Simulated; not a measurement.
PtSe$_{2}$:
```
PtSe2
1.0
    1.81389     1.04725     5.24860
   -1.81389     1.04725     5.24860
    0.00000    -2.09450     5.24860
Pt Se
1 2
Direct
  0.00125   0.00125   0.00125
  0.76062   0.76062   0.76062
  0.57143   0.57143   0.57143
```

Relaxed with PBE+D3(BJ). Special points in fractions of this cell's reciprocal vectors: Γ (0.000, 0.000, 0.000); T (0.500, 0.500, 0.500); H2 (0.807, 0.193, 0.500); H0 (0.500, -0.193, 0.193); L (0.500, 0.000, 0.000); S0 (0.347, -0.347, 0.000); S2 (0.653, 0.000, 0.347); F (0.500, 0.000, 0.500).

**Question.** List the band energies nearest the Fermi level at these points for PBE+D3(BJ) (plane waves, PAW).

**Answer.** In eV from the Fermi level; about four levels below and three above (degenerate sets whole), none deeper than 8.9 eV; points with the same levels are listed once.

```json
[
 {"k": "Γ", "below": "-4.38 -4.38 -2.84 -0.22 -0.22", "above": "0.70 0.92 0.92"},
 {"k": "T", "below": "-4.28 -4.28 -3.05 -2.17", "above": "0.03 0.03 0.70 0.70"},
 {"k": "H2", "below": "-3.32 -2.92 -2.66 -0.89", "above": "0.16 1.34 4.62"},
 {"k": "L", "below": "-3.02 -2.39 -2.03 -1.29", "above": "0.19 0.92 3.27"},
 {"k": "S0", "below": "-3.18 -3.04 -2.98 -0.83", "above": "0.01 1.50 4.22"},
 {"k": "F", "below": "-3.40 -2.64 -2.11 -2.03", "above": "0.19 1.95 4.27"}
]
```

Space group R3m. A made-up cell: these elements were put on the sites of a structure type; neither database checked (COD, Materials Project) lists it. COD files the formula under space group No. 164. Whether it is the stable phase at ambient conditions was not checked. The cell was relaxed with PBE+D3(BJ) under the symmetry of its start; its stability against distortions is not shown here. The run is not spin-polarised. Spin–orbit coupling is left out wherever it is not named.

Potentials: the earlier of the program's two PAW sets.
